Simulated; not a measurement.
## Ir, first-principles data

Ir:
```
Ir
1.0
    2.54110     0.00000     0.00000
    0.00000     2.54110     0.00000
    0.00000     0.00000     2.54110
Ir
1
Direct
  0.00000   0.00000   0.00000
```

Space group Pm-3m (No. 221), simple cubic; conventional cell a = 2.5411 Å, b = 2.5411 Å, c = 2.5411 Å, α = 90.00°, β = 90.00°, γ = 90.00°.

Method: PBEsol in a plane-wave PAW code. The cell and atoms are relaxed at this level. Other levels are named where they apply.

**Cell and energy**

- Volume per atom: 16.41 Å³
- Density: 19.45 g/cm³

**Electronic structure**

- Electronic character: metallic (no gap)
- Density of states at the Fermi level: 1.5 states/eV per atom (mean over ±0.08 eV)
- Gap with spin–orbit coupling: none (metallic)

**Mechanics**

- Bulk modulus (Birch–Murnaghan fit) = 276 GPa
- Pressure derivative B′ = 4.9
- Elastic constants (relaxed ions, GPa) = C11 = 524, C12 = 152, C44 = 33.8
- Mechanical stability = stable (all eigenvalues of C positive)
- Hill bulk and shear moduli = 276 and 72.5 GPa
- Young's modulus = 200 GPa
- Poisson's ratio = 0.38
- Debye temperature from the elastic constants = 255 K

The cell is a constructed one: a structure type filled with these elements; neither database checked (COD, Materials Project) lists it. It is not the phase usual at ambient conditions (space group No. 225). Symmetry was held in the PBEsol relaxation; whether a distortion lowers the energy is not shown. The run is not spin-polarised. As this level gives no gap, shear constants depend on the k-mesh and smearing (Fermi–Dirac, 0.1 eV here). Scalar-relativistic: spin–orbit coupling is off unless named, which matters more the heavier the elements.

Potentials: the earlier of the program's two PAW sets. The files were generated under PBE; for other functionals the program regenerates the frozen cores, and for LDA and PBEsol the local potential too.
